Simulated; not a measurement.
The slice is one period of a {100} plane through atoms; its size isn't given.

These are PBEsol (plane waves to 420 eV, PAW, scalar-relativistic) values and carry that method's errors. These are valence fields of a PAW run, semicore shells included where kept as valence: close to a nucleus they are smooth pseudo fields.

```
|@@@%*+==-::.     .::-==+*%@@|
|@@%#*+==-::.     .::-==+*#%@|
|%%#*++=--:..     ..:--=++*#%|
|***++==-::..     ..::-==++**|
|++++==--::.       .::--==+++|
|=====--::..       ..::--====|
|===---::...       ...::---==|
|----:::.......:.......:::---|
|::::::.....:-----:.....:::::|
|:::.......:-=+++=-:.......::|
|.....   .:-+*###*+-:.   ....|
|        .-=*%%@%%*=-.       |
|        .-+#%@@@%#+-.       |
|        :-+#@@@@@#+-:       |
|        .-+#%@@@%#+-.       |
|        .-=*%%@%%*=-.       |
|.....   .:-+*###*+-:.   ....|
|:::.......:-=+++=-:.......::|
|::::::.....:-----:.....:::::|
|----:::.......:.......:::---|
|===---::...       ...::---==|
|=====--::..       ..::--====|
|++++==--::.       .::--==+++|
|***++==-::..     ..::-==++**|
|%%#*++=--:..     ..:--=++*#%|
|@@%#*+==-::.     .::-==+*#%@|
|@@@%*+==-::.     .::-==+*%@@|
|@@@%*+==-::.     .::-==+*%@@|
```
Scale: ten equal steps from -1.55 (start of ' ') to 1.32 (end of '@'), in the order ' .:-=+*#%@'. Values: log₁₀ of the valence density in e/Å³. The map has 28 points along u (one character each, u = 0 at the left) and 28 along v (v = 0 in the bottom row). The scale is logarithmic, as a density can span decades between atoms and voids.

```
|xxx=*#%@@@#+:   :+#@@@%#*=xx|
|xxx+##%@@@#=:   :=#@@@%##+xx|
|x=+*#%%@@@#=.   .=#@@@%%#*+=|
|**##%%@@@%*-.   .-*%@@@%%##*|
|###%%@@@@#=.     .=#@@@@%%##|
|%%%%@@@@%+:       :+%@@@@%%%|
|@@@@@@@%+:         :+%@@@@@@|
|@@@@@@%+.           .+%@@@@@|
|@@@@%#+:    :===:    :+#%@@@|
|####*=:   .=*###*=.   :=*###|
|++==-.    =###x###=    .-==+|
|:::..    :*#xxxxx#*:    ..::|
|         =##xxxxx##=        |
|         =#xxxxxxx#=        |
|         =##xxxxx##=        |
|:::..    :*#xxxxx#*:    ..::|
|++==-.    =###x###=    .-==+|
|####*=:   .=*###*=.   :=*###|
|@@@@%#+:    :===:    :+#%@@@|
|@@@@@@%+.           .+%@@@@@|
|@@@@@@@%+:         :+%@@@@@@|
|%%%%@@@@%+:       :+%@@@@%%%|
|###%%@@@@#=.     .=#@@@@%%##|
|**##%%@@@%*-.   .-*%@@@%%##*|
|x=+*#%%@@@#=.   .=#@@@%%#*+=|
|xxx+##%@@@#=:   :=#@@@%##+xx|
|xxx=*#%@@@#+:   :+#@@@%#*=xx|
|xxxx*#%@@@#+:   :+#@@@%#*xxx|
```
Scale: ten equal steps from 0.01 (start of ' ') to 0.80 (end of '@'), in the order ' .:-=+*#%@'. Values: electron localisation function (ELF). The map has 28 points along u (one character each, u = 0 at the left) and 28 along v (v = 0 in the bottom row). Points within 0.5 Å of a nucleus are blanked (x), as the pseudised field means little there.

Problem. Which relaxed crystal do these maps come from?
A) HgS (rock salt, a high-pressure phase)
B) NaI (rock salt)
C) PbSe (rock salt)
D) AgBr (rock salt)

Solution. B, NaI (rock salt). Atoms on the slice: I at (0.00, 0.00); Na at (0.50, 0.50)

All were relaxed with their symmetry unable to fall. Rock-salt HgS forms under high pressure, but was relaxed here at zero pressure; the measured ambient cells at hand have space group No. 152 or 216. Spin-orbit coupling is left out.
